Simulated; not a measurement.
MgSiN2:
```xyz
16
Lattice="5.2357 0.0000 0.0000 0.0000 6.4093 0.0000 0.0000 0.0000 4.9508" Properties=species:S:1:pos:R:3 pbc="T T T"
N      0.2582     0.6158     1.7206
N      4.9775     5.7935     4.1960
N      2.3596     3.8204     4.1960
N      2.8760     2.5888     1.7206
N      0.5671     4.1979     2.0257
N      4.6686     2.2113     4.5011
N      2.0507     0.9933     4.5011
N      3.1849     5.4160     2.0257
Si     0.3704     0.8042     4.9477
Si     4.8653     5.6050     2.4723
Si     2.2475     4.0089     2.4723
Si     2.9882     2.4004     4.9477
Mg     0.4391     3.9918     4.8908
Mg     4.7966     2.4175     2.4154
Mg     2.1788     0.7872     2.4154
Mg     3.0569     5.6221     4.8908
```

Cartesian axes are those of the cell as given.

Q: Give the high-frequency dielectric tensor and the Born effective charge tensors of the independent atoms from DFPT, LDA in a plane-wave PAW code.

A: 
ε∞:
```
4.35  0.00  0.00
0.00  4.28  0.00
0.00  0.00  4.41
```
Z* of atom 1 (N), rows: field, columns: displacement, in e:
```
-2.06  -0.11   0.17
-0.29  -2.50   0.46
 0.18   0.47  -3.02
```
Z* of atom 5 (N), rows: field, columns: displacement, in e:
```
-3.02   0.45  -0.09
 0.49  -2.47  -0.15
-0.04  -0.12  -2.18
```
Z* of atom 9 (Si), rows: field, columns: displacement, in e:
```
 3.18  -0.16  -0.04
 0.18   3.05  -0.17
 0.08   0.21   3.14
```
Z* of atom 13 (Mg), rows: field, columns: displacement, in e:
```
 1.90   0.03  -0.02
-0.04   1.92   0.00
-0.03  -0.04   2.06
```

Space group Pna2_1. The cell was relaxed with LDA under the symmetry of its start.

Potentials: the later of the program's two PAW sets.
